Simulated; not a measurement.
The relaxed structure here is a generated cell of GaP: the first start was made by placing the elements on the sites of a structure type, and the end was not matched to a known phase here, so it may be hypothetical. Known forms of GaP include space group No. 216.

A relaxed structure of GaP. Level of theory: PBE (plane waves to 420 eV, PAW, scalar-relativistic).

```
CELL_PARAMETERS angstrom
      0.00000     2.57959     2.57959
      2.57959     0.00000     2.57959
      2.57959     2.57959     0.00000
ATOMIC_POSITIONS crystal
  Ga 0.50000 0.50000 0.50000
  P  0.00000 0.00000 0.00000
```

Problem. Find the space group and the Wyckoff positions (tolerance 0.01 Å).

Solution. Space group Fm-3m (No. 225); a = b = c = 5.1592 Å, α = β = γ = 90.00°

```json
[
 {"atom": "Ga", "site": "4b", "symmetry": "m-3m", "x": "0.5000", "y": "0.5000", "z": "0.5000"},
 {"atom": "P", "site": "4a", "symmetry": "m-3m", "x": "0.0000", "y": "0.0000", "z": "0.0000"}
]
```

This is the rock salt type.

Problem. Give the shortest distances between elements (the closest pairs, up to four, under 3.6 Å).

Solution. Ga–P 2.58 Å.

| Quantity | Value |
|---|---|
| Volume per atom | 17.17 Å³ |
| Band gap | no gap (metallic) |
| Density of states at the Fermi level | about 0.57 states/eV/atom (0.05 eV Fermi–Dirac broadening, 16×16×16 k-mesh) |

No spin polarisation in the result.

The run could not lose the symmetry of its start: the end is stationary, and may be a saddle point rather than a minimum.
